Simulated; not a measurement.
Nb$_{2}$O$_{5}$:
```xyz
14
Lattice="6.3928 2.4434 0.0000 -6.3928 2.4434 0.0000 -1.3777 0.0000 5.3790" Properties=species:S:1:pos:R:3 pbc="T T T"
Nb    -2.1365     1.1798     1.3214
Nb     0.7588     3.7070     4.0576
Nb     1.4477     1.1798     1.3681
Nb    -2.8254     3.7070     4.0109
O     -3.9399     2.0994     0.6884
O      2.5622     2.7874     4.6906
O      3.2511     2.0994     2.0011
O     -4.6288     2.7874     3.3779
O     -1.0333     4.3698     4.0342
O     -0.3444     0.5170     1.3447
O      0.0698     2.1890     5.2527
O     -1.4475     2.6978     0.1262
O     -2.1364     2.1890     2.8157
O      0.7587     2.6978     2.5633
```

Relaxed with PBEsol. Special points in fractions of this cell's reciprocal vectors: Γ (0.000, 0.000, 0.000); C (0.289, 0.289, 0.000); C2 (-0.289, 0.711, 0.000); Y2 (-0.500, 0.500, 0.000); M2 (-0.500, 0.500, 0.500); D (-0.267, 0.733, 0.500); D2 (0.267, 0.267, 0.500); A (0.000, 0.000, 0.500); L2 (0.000, 0.500, 0.500); V2 (0.000, 0.500, 0.000).

Q: List the band energies nearest the valence-band maximum at these points for plane-wave PAW PBEsol.

A: In eV from the valence-band maximum; about four levels below and three above (degenerate sets whole), none deeper than 8.9 eV; points with the same levels are listed once.

```json
[
 {"k": "Γ", "below": "-0.72 -0.59 -0.42 0.00", "above": "3.18 3.20 3.70"},
 {"k": "C", "below": "-0.59 -0.56 -0.53 -0.29", "above": "2.76 3.12 3.50"},
 {"k": "Y2", "below": "-0.52 -0.43 -0.26 -0.06", "above": "2.77 2.93 3.18"},
 {"k": "M2", "below": "-0.47 -0.47 -0.28 -0.28", "above": "2.75 2.75 3.90 3.90"},
 {"k": "D", "below": "-0.91 -0.91 -0.49 -0.49", "above": "3.11 3.11 3.75 3.75"},
 {"k": "A", "below": "-0.57 -0.57 -0.28 -0.28", "above": "3.37 3.37 3.70 3.70"},
 {"k": "L2", "below": "-0.92 -0.72 -0.51 -0.51", "above": "3.16 3.28 3.44"},
 {"k": "V2", "below": "-0.54 -0.48 -0.40 -0.31", "above": "2.75 3.30 3.30"}
]
```

Space group C2/c. The first step of the workflow began from a Materials Project structure, measured or hypothetical; the Crystallography Open Database files this formula in space group No. 15, but the cells were not matched. Its standing as an ambient phase is unchecked. Symmetry was held in the PBEsol relaxation; its stability against distortions is not shown here. No spin polarisation was allowed. Scalar-relativistic: spin–orbit coupling is off unless named, which matters more the heavier the elements.

Potentials: the earlier of the program's two PAW sets. The files were generated under PBE; for other functionals the program regenerates the frozen cores, and for LDA and PBEsol the local potential too.
